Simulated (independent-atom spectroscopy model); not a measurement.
## Neutron scattering length density of RhCl₃

Material: RhCl₃, density 3.983 g/cm³ (from a cell in the Crystallography Open Database). Calculated from tabulated bound coherent scattering lengths (real part) and cross sections, with absorption scaled as 1/v; nuclear scattering only. The compound holds a resonant absorber, so the scattering length and the 1/v rule are uncertain.

Input settings:

```yaml
task: "neutron"
elements: ["Rh", "Cl"]
counts: [1, 3]
density: 3.983   # g/cm^3
wavelength: 1.54   # A
hydrogen: "none present"
```

Wavelength 1.54 Å.

| Property | Result |
| --- | --- |
| Scattering length density | 3.97 × 10⁻⁶ Å⁻² |
| Critical q | 0.0141 Å⁻¹ |
| Absorption coefficient | 2.41 cm⁻¹ |
| Incoherent coefficient | 0.186 cm⁻¹ |
| N × coherent cross section (no crystal structure) | 0.446 cm⁻¹ |
| 1/e length, absorption and incoherent | 3.86 mm |
| X-ray scattering length density at Cu Kα (rₑNΣf₁, Henke) | 31.4 × 10⁻⁶ Å⁻² |
